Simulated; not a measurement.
PtC:
```
PtC
1.0
    0.00000     2.33455     2.33455
    2.33455     0.00000     2.33455
    2.33455     2.33455     0.00000
Pt C
1 1
Direct
  0.00000   0.00000   0.00000
  0.25000   0.25000   0.25000
```

Relaxed with PBEsol. Special points in fractions of this cell's reciprocal vectors: Γ (0.000, 0.000, 0.000); X (0.500, 0.000, 0.500); U (0.625, 0.250, 0.625); K (0.375, 0.375, 0.750); L (0.500, 0.500, 0.500); W (0.500, 0.250, 0.750).

Problem. List the band energies nearest the Fermi level at these points for PBEsol with spin–orbit coupling (plane waves, PAW).

Solution. In eV from the Fermi level; about four levels below and three above (degenerate sets whole), none deeper than 8.9 eV; … stands for higher levels left out; points with the same levels are listed once.

| k | below | above |
|---|---|---|
| Γ | -4.03 -4.03 -4.03 -4.03 | 2.80 2.80 4.65 4.65 4.65 4.65 |
| X | -0.72 -0.72 -0.50 -0.50 | 8.64 8.64 … |
| U | -3.38 -1.86 -1.85 -0.61 | 0.08 0.68 0.96 |
| L | -3.27 -3.27 -2.35 -2.35 | 2.36 2.36 2.37 2.37 |
| W | -2.83 -2.56 -0.82 -0.73 | 0.81 1.54 9.43 |

Space group F-43m (zinc blende). The start of the workflow was typed in or built on a structure type; neither database checked (COD, Materials Project) lists it. Its standing as an ambient phase is unchecked. The PBEsol relaxation kept the symmetry of its start; whether a distortion lowers the energy is not shown. The run is not spin-polarised. Its formation energy is positive at this level, so the cell may be metastable or incomplete.

Potentials: the earlier of the program's two PAW sets. The files were generated under PBE; for other functionals the program regenerates the frozen cores, and for LDA and PBEsol the local potential too.
